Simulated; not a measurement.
Input:

Input:
```yaml
crystal:
  lattice:
    - [2.9484140285, 0.0, 0.0]
    - [0.0, 2.9484140285, 0.0]
    - [0.0, 0.0, 2.9484140285]
  atoms:
    - { symbol: Al, position: [0.0, 0.0, 0.0] }
    - { symbol: Rh, position: [0.5, 0.5, 0.5] }
kpoints:
  mp_grid: { grid: [14, 14, 14] }
  band_path:
    path:
      - [[0.0, 0.0, 0.0], [0.0, 0.5, 0.0], [0.5, 0.5, 0.0], [0.0, 0.0, 0.0], [0.5, 0.5, 0.5], [0.0, 0.5, 0.0]]  # Γ-X-M-Γ-R-X
      - [[0.5, 0.5, 0.5], [0.5, 0.5, 0.0]]  # R-M
    npoints: 18
basis: { xc_grid: 2 }
hamiltonian:
  xc: lda
  pseudopotentials: { kind: paw }
scf:
  n_extra_bands: 8
  convergence: { dr2_threshold: 0.0000000001 }
  occupations: { method: gaussian, width: 0.1 }
checkpoint: { write: metal.run }
output:
  forces: true
  stress: true
  eigenvalues: true
  cutoff_correction: 700 eV
  dos:
    e_range: [-15.0, 12.0]
    de: 0.05
    nscf_kmesh: { grid: [21, 21, 21] }
    projected: { site_lists: { cell: [Al, Rh] } }
```

Output (shortened):

```
Pseudopotential: Al, paw, valence charge 3
Pseudopotential: Rh, paw, valence charge 17
Functional definition: SPW92
Crystal: 2 atoms, lattice volume = 25.631 Å³
Basis set: ecut = 420 eV, 485 PW (Γ), exchange–correlation on 40×40×40 points (8 copies of the dense FFT grid, shifted against one another)
Bands: 18, of which v1, the nominal top of the filled ones, is band 10 counted from 1 (9 counted from 0)
Symmetry: 48 space group operations
Space group: Pm-3m (ITA 221), of the structure as read, at distance tolerance 2.9e-5 Å
k-points: 120 of 2744
SCF iter   1: F=—  HF=-6793.757096 eV  |F-HF|=—  |Δ(HF+E_count)|=         —  Δρ=8.68e-3  dr2=1.62e-2  ethr=1.77e-3  ⟨swp⟩=5.0  Hψ=10521  notcnv=0  defer=39
preconditioner: auto → none
SCF iter   2: F=—  HF=-6793.754242 eV  |F-HF|=—  |Δ(HF+E_count)|=   2.85e-3  Δρ=3.16e-3  dr2=1.23e-3  ethr=8.12e-5  ⟨swp⟩=1.0  Hψ=3120  notcnv=0  defer=54
SCF iter   3: F=—  HF=-6793.753930 eV  |F-HF|=—  |Δ(HF+E_count)|=   3.12e-4  Δρ=7.38e-4  dr2=5.18e-5  ethr=6.13e-6  ⟨swp⟩=1.1  Hψ=1909  notcnv=0  defer=54
SCF iter   4: F=—  HF=-6793.753917 eV  |F-HF|=—  |Δ(HF+E_count)|=   1.32e-5  Δρ=5.04e-5  dr2=2.34e-7  ethr=2.59e-7  ⟨swp⟩=2.3  Hψ=2539  notcnv=0  defer=54
SCF iter   5: F=—  HF=-6793.753917 eV  |F-HF|=—  |Δ(HF+E_count)|=   6.94e-8  Δρ=9.60e-6  dr2=5.11e-9  ethr=1.17e-9  ⟨swp⟩=2.3  Hψ=2839  notcnv=0  defer=54
SCF iter   6: F=-6793.753917 eV  HF=-6793.753917 eV  |F-HF|=3.09e-11  |Δ(HF+E_count)|=   1.95e-9  Δρ=1.24e-6  dr2=5.88e-11  ethr=1.00e-12  ⟨swp⟩=7.7  Hψ=9857  notcnv=0
SCF 1 converged in 6 iterations: F = -6793.753917 eV  dr2 = 5.88e-11
NSCF: frozen V_eff on 110 k-points
NSCF: frozen V_eff on 286 k-points
SCF converged after 6 iterations
Free energy (F): -6793.753917 eV
Harris-Foulkes:  -6793.753917 eV  (|F-HF|=3.09e-11)
Internal energy: -6793.752678 eV  (E = F + TS)
E sigma→0 (E₀):  -6793.753297 eV
Entropy (-TS):   -0.001239 eV (-0.619 meV/atom)
Estimated correction to a cutoff of 700 eV: -0.002434 eV
Fermi energy:    17.457493 eV
--- Per-component energies (eV) ---
  E_band       = -139.681918
  E_kinetic    = 604.782640
  E_local      = -2145.119808  (includes V_loc(G=0)·N_el)
  E_nonlocal   = 371.508023
  E_hartree    = 810.339955
  E_xc         = -263.188962
  E_vxc        = -311.673659  (∫ρ·V_xc dr)
  E_paw        = -3908.321565  (= ΣΔE_a)
  E_vpaw       = -279.859935  (= ΣTr[D̂ρ^β])
  E_aug_tail   = 0.000770  (compensation charges beyond the density's cutoff)
  E_ewald      = -2264.431931
  E_core_change = 0.678199  (= ΣΔE_core)
  E_smearing   = -0.001239  (= −TS)
  E_closure    =  0.000000  (closes the sum)
  Σ components = -6793.753917   (vs F -6793.753917, Δ=0.00e0)
  [band-id]    e_kinetic+e_local+e_nonlocal+2·e_hartree+e_vxc+e_vpaw+e_augmentation_tail = -139.682058   (vs E_band -139.681918, Δ=-1.39e-4)
--- Forces (eV/Å), atoms counted from 1 ---
  atom   1  Al     0.00000000     0.00000000     0.00000000
  atom   2  Rh     0.00000000     0.00000000     0.00000000
  max |Σ_I F_I| component: 0.0 eV/Å
--- Stress (GPa, compression-positive) ---
       -0.000371       0.000000       0.000000
        0.000000      -0.000371       0.000000
        0.000000       0.000000      -0.000371
  P = ⅓ Tr σ = -0.0004 GPa (-0.004 kbar)
--- Band table (eV; the first three rows and the last of 120) ---
  k-point 0: bands = ["-61.3314", "-29.2629", "-29.2629", "-29.2629", "6.3730", "12.2388", "12.2388", "15.6743", "15.6743", "15.6743", "22.5337", "22.5337", "22.5337", "27.1497", "27.1497", "31.5834", "36.7757", "36.7757"]
  k-point 1: bands = ["-61.3308", "-29.2713", "-29.2623", "-29.2623", "6.4723", "12.2705", "12.2762", "15.5715", "15.5715", "15.6850", "21.9791", "22.7151", "22.7151", "26.9684", "27.5901", "31.8988", "36.1526", "36.1526"]
  k-point 2: bands = ["-61.3291", "-29.2948", "-29.2603", "-29.2603", "6.7659", "12.3609", "12.3648", "15.3039", "15.3039", "15.7154", "20.8196", "23.2183", "23.2183", "26.4837", "28.3647", "32.8885", "34.9573", "34.9573"]
  k-point 119: bands = ["-61.2960", "-29.3933", "-29.3933", "-29.3933", "11.3366", "11.3366", "11.3366", "16.9663", "16.9663", "19.2578", "20.2806", "20.2806", "20.2806", "24.4011", "24.4011", "24.4011", "27.7607", "42.1766"]
```

Cost: around 13 core-seconds (rough) on shared cores.

The first step of the workflow began from a Materials Project structure, measured or hypothetical; the Crystallography Open Database copy checked does not list it. With Al and Rh taken as one species the cell has the higher symmetry Im-3m, so it may be an ordered model of a mixed-site phase. Whether it is the stable phase at ambient conditions was not checked. Symmetry was held in the LDA relaxation; of distortions, only those at the zone centre were tested. No spin polarisation was allowed. Scalar-relativistic: spin–orbit coupling is off unless named, which matters more the heavier the elements.

Potentials: the later of the program's two PAW sets.

The program is a plane-wave DFT code.
